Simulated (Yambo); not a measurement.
Yambo run on ZnO (zinc blende, space group F-43m, No. 216). The wavefunctions are LDA (Quantum ESPRESSO, PseudoDojo norm-conserving, 84 Ry, without SOC) ones on a 6×6×6 mesh (13 occupied bands); a = 3.1722 Å, b = 3.1722 Å, c = 3.1722 Å, α = 60.00°, β = 60.00°, γ = 60.00°.

Yambo input:

```
rim_cut
gw0
dyson
el_el_corr
HF_and_locXC
mpa
em1d
RandQpts= 1000000
RandGvec= 1 Ry
EXXRLvcs= 84 Ry
VXCRLvcs= 336 Ry
Chimod= "HARTREE"
% BndsRnXm
 5 | 61 |
%
NGsBlkXm= 10 Ry
% LongDrXm
 1.0 | 1.0 | 1.0 |
%
EnSampXm= "2l"
EnGridXm= "lP"
% EnRngeXm
 0.0 | 40.0 | eV
%
% ImRngeXm
 2.72114 | 27.21138 | eV
%
% DmRngeXm
 0.02721 | 2.72114 | eV
%
ETStpsXm= 8
IntSolXm= "PT"
% GbndRnge
 1 | 61 |
%
GTermKind= "none"
DysSolver= "n"
ExtendOut
% QPkrange
 1 | 1 | 13 | 14 |
%
```

k points by index: 1 = Γ.

The o-*.qp file then holds:

```
#    K-point    Band    Eo [eV]    E [eV]    E-Eo [eV]    Vxc [eV]    Vnlxc [eV]    Sc|Eo [eV]    Sc|E [eV]    dSc/dw|Eo [eV]    Re(Z)    Im(Z)
#
    1    13    0.000000    -0.701545    -0.701545    -25.14614    -31.11467    5.034129    5.266981    -8.871797    0.753461    -0.022435
    1    14    0.766164    1.525144    0.758980    -13.44408    -9.360410    -3.133399    -3.324691    -6.887810    0.797739    -0.014617
```
(The two width columns are left out.) Convergence of these settings isn't established.

Geometry relaxed with LDA.

This is not the ordinary phase of the substance.
